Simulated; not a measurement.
# SnTe2 and its competing phases

These are results of an electronic-structure code, DFT PBE, scalar-relativistic, plane waves, PAW, not measurements. All cells share a 420 eV cutoff and Γ-centred k meshes spaced at most about 0.3 Å⁻¹ (2π included). No spin polarisation.

The zero of energy is the elements' standard structures at the same level; no fitted shifts are applied. The references include grey tin.

Temperature and zero-point effects are left out. Spin–orbit coupling, which can matter for Te, is left out. The reference form of Te is held partly by dispersion forces, which this level lacks.

The competitors are the elements and 1 reference phase of this chemical system (from databases or known types: SnTe), relaxed at the same level; other known phases may be missing.

The candidate was reached from: GeS2 type. This is a two-dimensional sheet: the third axis spans vacuum and isn't periodic.

```
Sn Te
1.0
     4.27630    0.00000    0.00000
     0.00000    4.27630    0.00000
     0.00000    0.00000   30.71877
Sn Te
1 2
Direct
  0.00000 0.00000 0.29298
  0.00000 0.50000 0.23435
  0.50000 0.00000 0.35161
```

Task: Is it stable, and against what?

Result: Not stable. Its formation energy is -0.046 eV/atom. The lowest competing mixture at this composition is this:

```tsv
phase	space group	source	share of atoms	ΔE_f (eV/atom)
Te	-	element	0.3333	0.000
SnTe	Fm-3m (No. 225)	Materials Project	0.6667	-0.288
```

The mixture lies at -0.192 eV/atom, and the candidate lies 146 meV/atom above it. The rivals are bulk phases, so the margin includes the cost of making a free sheet. Whether it is a true minimum wasn't tested by phonons.
